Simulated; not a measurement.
Relaxed KNbO$_{3}$ (cubic perovskite):

```xyz
5
Lattice="4.0264 0.0000 0.0000 0.0000 4.0264 0.0000 0.0000 0.0000 4.0264" Properties=species:S:1:pos:R:3 pbc="T T T"
K      0.0000     0.0000     0.0000
Nb     2.0132     2.0132     2.0132
O      0.0000     2.0132     2.0132
O      2.0132     2.0132     0.0000
O      2.0132     0.0000     2.0132
```

Level of theory: PBE (plane waves to 420 eV, PAW, scalar-relativistic). k mesh 7×7×7 (Γ-centred), Fermi-Dirac smearing 0.05 eV. KNbO3 is run without spin polarisation. KNbO3 was relaxed with its symmetry unable to fall. This is a high-temperature form of KNbO3.

One atom of the cell was then moved (with its periodic images), all else fixed, and the forces (eV/Å) came out as:

```
atom      Fx      Fy     Fz
----  ------  ------  -----
K1    -1.050  -1.050  0.000
Nb2    0.535   0.535  0.000
O3     0.165   0.112  0.000
O4     0.238   0.238  0.000
O5     0.112   0.165  0.000
```

Task: Which atom was moved, and by which vector (Å)?

Result: K1, by (0.24, 0.24, 0.00), 0.34 Å in all.

(For displaced atoms, the force is minus the slope of the energy, and its curvature is a force constant, which sets phonon frequencies.)
